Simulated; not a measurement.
The slice is one period of a {100} plane through atoms; its size isn't given.

Computed with r2SCAN (plane waves to 500 eV, PAW, scalar-relativistic). These are valence fields of a PAW run, semicore shells included where kept as valence: close to a nucleus they are smooth pseudo fields.

```
|@@@@%##+=-:..       ..:-=+##%@@@|
|@@@%%#*+=-:..       ..:-=+*#%%@@|
|@@%%%#*+=-:..       ..:-=+*#%%%@|
|%%%%#*+=-::...     ...::-=+*#%%%|
|%###**+=-::...........::-=+**###|
|##**++=-:::.....:.....:::-=++**#|
|*+++==--:::::::::::::::::--==+++|
|====--:::::::-------:::::::--===|
|----:::::::---=====---:::::::---|
|::::::::::--===+++===--:::::::::|
|.......::--==+++++++==--::......|
|.......::-==+*******+==-::......|
|    ...:--=+***###***+=--:...   |
|     ..:-==+**#####**+==-:..    |
|     ..:-=++*#######*++=-:..    |
|     .::-=++*#######*++=-::.    |
|     ..:-=++*#######*++=-:..    |
|     ..:-==+**#####**+==-:..    |
|    ...:--=+***###***+=--:...   |
|.......::-==+*******+==-::......|
|.......::--==+++++++==--::......|
|::::::::::--===+++===--:::::::::|
|----:::::::---=====---:::::::---|
|====--:::::::-------:::::::--===|
|*+++==--:::::::::::::::::--==+++|
|##**++=-:::.....:.....:::-=++**#|
|%###**+=-::...........::-=+**###|
|%%%%#*+=-::...     ...::-=+*#%%%|
|@@%%%#*+=-:..       ..:-=+*#%%%@|
|@@@%%#*+=-:..       ..:-=+*#%%@@|
|@@@@%##+=-:..       ..:-=+##%@@@|
|@@@@%%#*=-:..       ..:-=*#%%@@@|
```
Scale: ten equal steps from -1.03 (start of ' ') to 1.42 (end of '@'), in the order ' .:-=+*#%@'. Values: log₁₀ of the valence density in e/Å³. The map has 32 points along u (one character each, u = 0 at the left) and 32 along v (v = 0 in the bottom row). The scale is logarithmic, as a density can span decades between atoms and voids.

```
|xxxxx*+=-:.           .:-=+*xxxx|
|xxxxx*+=-:.           .:-=+*xxxx|
|xxxx**+=-:.           .:-=+**xxx|
|xxx**+=-:.    .....    .:-=+**xx|
|****+==:.    .:---:.    .:==+***|
|++++==-..   .-=+++=-.   ..-==+++|
|====-:..   :-+*###*+-:   ..:-===|
|----:..   :=*#%%%%%#*=:   ..:---|
|::::.    :=*%@@@@@@@%*=:    .:::|
|....    :=*%@@@@@@@@@%*=:    ...|
|       :=*%@@@@@@@@@@@%*=:      |
|      .-*%@@@@xxxxx@@@@%*-.     |
|     .-+#@@@@xxxxxxx@@@@#+-.    |
|    .:=*%@@@xxxxxxxxx@@@%*=:.   |
|    .-+#%@@@xxxxxxxxx@@@%#+-.   |
|    .-+#%@@@xxxxxxxxx@@@%#+-.   |
|    .-+#%@@@xxxxxxxxx@@@%#+-.   |
|    .:=*%@@@xxxxxxxxx@@@%*=:.   |
|     .-+#@@@@xxxxxxx@@@@#+-.    |
|      .-*%@@@@xxxxx@@@@%*-.     |
|       :=*%@@@@@@@@@@@%*=:      |
|....    :=*%@@@@@@@@@%*=:    ...|
|::::.    :=*%@@@@@@@%*=:    .:::|
|----:..   :=*#%%%%%#*=:   ..:---|
|====-:..   :-+*###*+-:   ..:-===|
|++++==-..   .-=+++=-.   ..-==+++|
|****+==:.    .:---:.    .:==+***|
|xxx**+=-:.    .....    .:-=+**xx|
|xxxx**+=-:.           .:-=+**xxx|
|xxxxx*+=-:.           .:-=+*xxxx|
|xxxxx*+=-:.           .:-=+*xxxx|
|xxxxx*+=-:.           .:-=+*xxxx|
```
Scale: ten equal steps from 0.06 (start of ' ') to 0.82 (end of '@'), in the order ' .:-=+*#%@'. Values: electron localisation function (ELF). The map has 32 points along u (one character each, u = 0 at the left) and 32 along v (v = 0 in the bottom row). Points within 0.5 Å of a nucleus are blanked (x), as the pseudised field means little there.

Q: Which relaxed crystal do these maps come from?
A. YN (rock salt)
B. CdO (rock salt)
C. KI (rock salt)

A: B, CdO (rock salt). Atoms on the slice: O at (0.50, 0.50); Cd at (0.00, 0.00)

All were relaxed with their symmetry unable to fall. Spin-orbit coupling is left out. YN is run without spin polarisation.
